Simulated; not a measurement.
Input file for the program:

Input:
```yaml
crystal:
  lattice:
    - [2.444593762, 0.0, 0.0]
    - [-1.222296881, 2.1170802998, 0.0]
    - [0.0, 0.0, 3.6141951053]
  atoms:
    - { symbol: C, position: [0.3333333333, 0.6666666667, 0.0] }
    - { symbol: C, position: [0.6666666667, 0.3333333333, 0.0] }
kpoints:
  mp_grid: { grid: [19, 19, 11] }
  band_path:
    path:
      - [[0.0, 0.0, 0.0], [0.5, 0.0, 0.0], [0.3333333333, 0.3333333333, 0.0], [0.0, 0.0, 0.0], [0.0, 0.0, 0.5], [0.5, 0.0, 0.5], [0.3333333333, 0.3333333333, 0.5], [0.0, 0.0, 0.5]]  # Γ-M-K-Γ-A-L-H-A
      - [[0.5, 0.0, 0.5], [0.5, 0.0, 0.0]]  # L-M
      - [[0.3333333333, 0.3333333333, 0.5], [0.3333333333, 0.3333333333, 0.0]]  # H-K
    npoints: 12
basis: { xc_grid: 2 }
hamiltonian:
  xc: lda
  pseudopotentials: { kind: paw }
scf:
  n_extra_bands: 8
  convergence: { dr2_threshold: 0.0000000001 }
  occupations: { method: gaussian, width: 0.05 }
checkpoint: { write: metal.run }
output:
  forces: true
  stress: true
  eigenvalues: true
  cutoff_correction: 700 eV
  dos:
    e_range: [-15.0, 12.0]
    de: 0.05
    nscf_kmesh: { grid: [29, 29, 17] }
    projected: { site_lists: { cell: [C] } }
```

Output (shortened):

```
Pseudopotential: C, paw, valence charge 4
Functional definition: SPW92
Crystal: 2 atoms, lattice volume = 18.705 Å³
Basis set: ecut = 420 eV, 367 PW (Γ), exchange–correlation on 36×36×50 points (8 copies of the dense FFT grid, shifted against one another)
Bands: 12, of which v1, the nominal top of the filled ones, is band 4 counted from 1 (3 counted from 0)
Symmetry: 24 space group operations
Space group: P6/mmm (ITA 191), of the structure as read, at distance tolerance 2.7e-5 Å
k-points: 240 of 3971
SCF iter   1: F=—  HF=-485.948432 eV  |F-HF|=—  |Δ(HF+E_count)|=         —  Δρ=5.96e-3  dr2=2.23e-3  ethr=1.77e-3  ⟨swp⟩=5.1  Hψ=15945  notcnv=0  defer=227
preconditioner: auto → none
SCF iter   2: F=—  HF=-485.948056 eV  |F-HF|=—  |Δ(HF+E_count)|=   3.76e-4  Δρ=2.78e-3  dr2=4.63e-4  ethr=2.79e-5  ⟨swp⟩=1.3  Hψ=4923  notcnv=0  defer=436
SCF iter   3: F=—  HF=-485.947943 eV  |F-HF|=—  |Δ(HF+E_count)|=   1.13e-4  Δρ=1.50e-4  dr2=3.78e-6  ethr=5.78e-6  ⟨swp⟩=1.8  Hψ=2874  notcnv=0  defer=436
SCF iter   4: F=—  HF=-485.947941 eV  |F-HF|=—  |Δ(HF+E_count)|=   2.08e-6  Δρ=5.64e-5  dr2=6.55e-7  ethr=4.72e-8  ⟨swp⟩=2.2  Hψ=3195  notcnv=0  defer=436
SCF iter   5: F=—  HF=-485.947942 eV  |F-HF|=—  |Δ(HF+E_count)|=   1.66e-6  Δρ=8.39e-6  dr2=1.25e-8  ethr=8.19e-9  ⟨swp⟩=2.6  Hψ=3144  notcnv=0  defer=436
SCF iter   6: F=—  HF=-485.947942 eV  |F-HF|=—  |Δ(HF+E_count)|=   5.26e-9  Δρ=1.06e-6  dr2=2.12e-10  ethr=1.57e-10  ⟨swp⟩=2.7  Hψ=3203  notcnv=0  defer=436
SCF iter   7: F=-485.947942 eV  HF=-485.947942 eV  |F-HF|=3.98e-13  |Δ(HF+E_count)|=  9.22e-11  Δρ=4.89e-8  dr2=3.88e-13  ethr=1.25e-12  ⟨swp⟩=8.2  Hψ=11549  notcnv=0
SCF 1 converged in 7 iterations: F = -485.947942 eV  dr2 = 3.88e-13
NSCF: frozen V_eff on 111 k-points
NSCF: frozen V_eff on 765 k-points
SCF converged after 7 iterations
Free energy (F): -485.947942 eV
Harris-Foulkes:  -485.947942 eV  (|F-HF|=3.98e-13)
Internal energy: -485.947938 eV  (E = F + TS)
E sigma→0 (E₀):  -485.947940 eV
Entropy (-TS):   -0.000004 eV (-0.002 meV/atom)
Estimated correction to a cutoff of 700 eV: -0.009147 eV
Fermi energy:    6.117988 eV
--- Per-component energies (eV) ---
  E_band       = -24.451423
  E_kinetic    = 183.058410
  E_local      = -352.534184  (includes V_loc(G=0)·N_el)
  E_nonlocal   = 57.155090
  E_hartree    = 110.931874
  E_xc         = -95.290862
  E_vxc        = -118.482404  (∫ρ·V_xc dr)
  E_paw        = -183.932631  (= ΣΔE_a)
  E_vpaw       = -15.512092  (= ΣTr[D̂ρ^β])
  E_aug_tail   = 0.000019  (compensation charges beyond the density's cutoff)
  E_ewald      = -205.461320
  E_core_change = 0.125665  (= ΣΔE_core)
  E_smearing   = -0.000004  (= −TS)
  E_closure    = 0.000000  (closes the sum)
  Σ components = -485.947942   (vs F -485.947942, Δ=0.00e0)
  [band-id]    e_kinetic+e_local+e_nonlocal+2·e_hartree+e_vxc+e_vpaw+e_augmentation_tail = -24.451411   (vs E_band -24.451423, Δ=1.15e-5)
--- Forces (eV/Å), atoms counted from 1 ---
  atom   1  C      0.00000000     0.00000000     0.00000000
  atom   2  C      0.00000000     0.00000000     0.00000000
  max |Σ_I F_I| component: 1.48e-16 eV/Å
--- Stress (GPa, compression-positive) ---
        0.008445       0.000000       0.000000
        0.000000       0.008445       0.000000
        0.000000       0.000000       0.014238
  P = ⅓ Tr σ = 0.0104 GPa (0.104 kbar)
--- Band table (eV; the first three rows and the last of 240) ---
  k-point 0: bands = ["-13.4868", "-0.9974", "3.0806", "3.0806", "9.3329", "14.5322", "14.5322", "17.8413", "19.3261", "28.2796", "28.7618", "36.0945"]
  k-point 1: bands = ["-13.4734", "-1.1277", "3.0825", "3.0825", "9.6500", "14.5373", "14.5373", "17.8215", "19.3480", "28.1157", "28.3533", "35.7376"]
  k-point 2: bands = ["-13.4368", "-1.4561", "3.0856", "3.0856", "10.5287", "14.5484", "14.5484", "17.7688", "19.4042", "26.5899", "28.4349", "35.0289"]
  k-point 239: bands = ["-6.7702", "-5.9441", "-4.4965", "5.1425", "6.2128", "15.1254", "20.6642", "20.9491", "22.9173", "23.6380", "24.4368", "30.9958"]
```

Cost: very roughly 10 core-seconds on shared cores.

The workflow started from a Materials Project entry (that database holds measured and hypothetical structures alike); the Crystallography Open Database copy checked does not list it. It is not the phase usual at ambient conditions (space group No. 194, 227). The cell was relaxed with LDA under the symmetry of its start; whether a distortion lowers the energy is not shown. A crystal of weakly bound layers computed without a dispersion correction: the cell and the soft elastic constants depend strongly on that.

Potentials: the later of the program's two PAW sets.

The program is a plane-wave DFT code.
